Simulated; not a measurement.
## Guessed and relaxed cells of MoOsSe₂S₂

Recipe of this trial structure of MoOsSe₂S₂: two kinds of sheet stacked in turn (P-6m2, No. 187) (elements of the layers in order: OsSe2 (TaSe2 type), MoS2 (VS2 type)).

start.cif

```cif
data_structure
_symmetry_space_group_name_H-M 'P 1'
_symmetry_Int_Tables_number 1
_cell_length_a 3.1613
_cell_length_b 3.1613
_cell_length_c 12.1478
_cell_angle_alpha 90.000
_cell_angle_beta 90.000
_cell_angle_gamma 120.000
_cell_volume 105.14
loop_
_atom_site_label
_atom_site_type_symbol
_atom_site_fract_x
_atom_site_fract_y
_atom_site_fract_z
_atom_site_occupancy
Mo1 Mo 0.00000 0.00000 0.50000 1
Os1 Os 0.00000 0.00000 0.00000 1
Se1 Se 0.66667 0.33333 0.87427 1
Se2 Se 0.66667 0.33333 0.12573 1
S1 S 0.66667 0.33333 0.62237 1
S2 S 0.66667 0.33333 0.37763 1
```

These are results of DFT PBE+D3(BJ), scalar-relativistic, plane waves, PAW, not measurements. Cutoff 420 eV, Gaussian smearing, Γ-centred meshes. Cell and atoms relax first on a coarse mesh and then on a finer one. In between, the cell is made exact in the group found at 0.06 Å. In metals the finer mesh still leaves noise of several meV/atom or more. The steps can't lower the symmetry of their start. Collinear spin, starting moments Mo -1.0; Os -1.0 μB.

end.cif

```cif
data_structure
_symmetry_space_group_name_H-M 'P 1'
_symmetry_Int_Tables_number 1
_cell_length_a 3.1872
_cell_length_b 3.1872
_cell_length_c 13.4817
_cell_angle_alpha 90.000
_cell_angle_beta 90.000
_cell_angle_gamma 120.000
_cell_volume 118.60
loop_
_atom_site_label
_atom_site_type_symbol
_atom_site_fract_x
_atom_site_fract_y
_atom_site_fract_z
_atom_site_occupancy
Mo1 Mo 0.00000 0.00000 0.50000 1
Os1 Os 0.00000 0.00000 0.00000 1
Se1 Se 0.66667 0.33333 0.87216 1
Se2 Se 0.66667 0.33333 0.12784 1
S1 S 0.66667 0.33333 0.61540 1
S2 S 0.66667 0.33333 0.38460 1
```

The symmetry stays P-6m2 (No. 187). The volume per atom grows by 12.8 %, from 17.5 to 19.8 Å³. The shortest distance goes from 2.35 Å (Mo–S) to 2.41 Å (Mo–S). The ratio c/a of the conventional cell changes by a factor of 1.10. The energy falls by about 0.16 eV/atom (the start's value is from the coarse mesh).

```json
{"Volume per atom": "19.8 Å³", "Density": "7.1 g/cm³", "Energy over the elements": "−0.30 eV/atom", "Gap on the 12×12×4 mesh of the 6-atom cell": "0 eV (a metal)", "Net moment per atom": "0.00 μB", "Moment by site": "all under 0.1 μB"}
```

The zero of energy is the elements' standard structures at the same level; no fitted shifts are applied. A negative formation energy is needed for stability but isn't enough: competing phases decide.

The last run used collinear spin and Gaussian smearing of 0.10 eV. These runs have no spin–orbit coupling, which can matter for Os. A structure relaxed within its symmetry needn't be a true minimum. In all, the 3 runs took 13 min on 1 thread of Intel(R) Xeon(R) Processor @ 2.70GHz, with other jobs on the host. Site moments count only spheres around the atoms; the net moment includes the space between them.
